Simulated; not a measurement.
MgO (space group P6_3/mmc)

```xyz
4
Lattice="3.4939 0.0000 0.0000 -1.7470 3.0258 0.0000 0.0000 0.0000 4.1941" Properties=species:S:1:pos:R:3 pbc="T T T"
Mg     1.7470     1.0086     3.1455
Mg     0.0000     2.0172     1.0485
O      1.7470     1.0086     1.0485
O      0.0000     2.0172     3.1455
```

The slice is a (1 -1 0 0) plane (indices of the conventional cell) through the point (0.333, 0.667, 0.250) (fractional), spanned by u = [110] and v = [001] in vectors of this cell: u (3.49 Å) and v (4.19 Å, at 90° to u). It covers one period; positions are fractions (u, v).

All values below come from PBEsol (plane waves to 420 eV, PAW, scalar-relativistic). k mesh 11×11×8. Inside the PAW spheres the values are not all-electron values, and peaks at nuclei hang on which shells count as valence. MgO was relaxed with its symmetry unable to fall. This structure of MgO comes from the Materials Project and wasn't matched to a measured cell, so whether it has been observed is unchecked; the measured ambient cells at hand have space group No. 225.

Q: Around which element is the density of the lowest conduction band (whole band as if filled, smooth part) largest on this plane?

A: O. Mean over a disc round each atom, of radius 0.45 times the shortest bond: O 0.085, Mg 0.009 e/Å³.

Q: Around which element is the density of the highest valence band (whole band, smooth part) largest on this plane?

A: O. Mean over a disc round each atom, of radius 0.45 times the shortest bond: O 0.217, Mg 0.005 e/Å³.

Q: What is the ELF at the density minimum of the shortest Mg–O line in this plane (2.10 Å)?

A: 0.07.

Q: Sketch the density of the lowest conduction band (whole band as if filled, smooth part) on this plane as a map.

A: 
```
|0000000000000000000000000000000000000000000000|
|0000000000000011000000000000000011000000000000|
|0000000000001111110000000000001111110000000000|
|0000000000001111111111111111111111110000000000|
|0000000000001111111111111111111111110000000000|
|0000000000001111111111111111111111110000000000|
|0000000000000011111111111111111111000000000000|
|0000000000000011111111222211111111000000000000|
|0000000000000011111111222211111111000000000000|
|1111110000000000111122222222111100000000001111|
|3333332211000000111122222222111100000011223333|
|6666664422000000111111222211111100000022446666|
|8888886633110000111111222211111100001133668888|
|9999997733110000111111222211111100001133779999|
|8888886633110000111111222211111100001133668888|
|6666664422000000111111222211111100000022446666|
|3333332211000000111122222222111100000011223333|
|1111110000000000111122222222111100000000001111|
|0000000000000011111111222211111111000000000000|
|0000000000000011111111222211111111000000000000|
|0000000000000011111111111111111111000000000000|
|0000000000001111111111111111111111110000000000|
|0000000000001111111111111111111111110000000000|
|0000000000001111111111111111111111110000000000|
|0000000000001111110000000000001111110000000000|
|0000000000000011000000000000000011000000000000|
|0000000000000000000000000000000000000000000000|
|0000000000000000000000000000000000000000000000|
```
Scale: ten equal steps from 0.000 (start of '0') to 0.252 (end of '9'), in the order '0123456789'. Values: density of the lowest conduction band (whole band as if filled, smooth part) in e/Å³. The map has 23 points along u (two characters each, u = 0 at the left) and 28 along v (v = 0 in the bottom row).
